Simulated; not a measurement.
Ni3Sn in space group P6_3/mmc (No. 194; Sn on 2c, Ni on 6h) under volume change, PBEsol in a plane-wave PAW code, shape and atoms relaxed at each volume.

| V (Å³/atom) | E − E(relaxed) (meV/atom) | P (GPa) |
|---|---|---|
| 11.302 | 71.7 | 22.53 |
| 11.674 | 29.9 | 13.66 |
| 12.047 | 7.0 | 6.23 |
| 12.420 | 0.0 | 0.00 |
| 12.792 | 6.2 | -5.21 |
| 13.165 | 23.6 | -9.57 |
| 13.537 | 50.2 | -13.20 |

### Question
What does a third-order Birch–Murnaghan fit give for V₀, B₀ and B′?

### Answer
V₀ = 12.42 Å³/atom, B₀ = 189 GPa, B′ = 4.9.

The workflow started from an entry of the Crystallography Open Database (COD), which files this formula under 3 space groups. Whether it is the stable phase at ambient conditions was not checked. Symmetry was held in the PBEsol relaxation; its stability against distortions is not shown here. The workflow began spin-polarised and lost its moments. Scalar-relativistic: spin–orbit coupling is off unless named, which matters more the heavier the elements.

Potentials: the later of the program's two PAW sets.
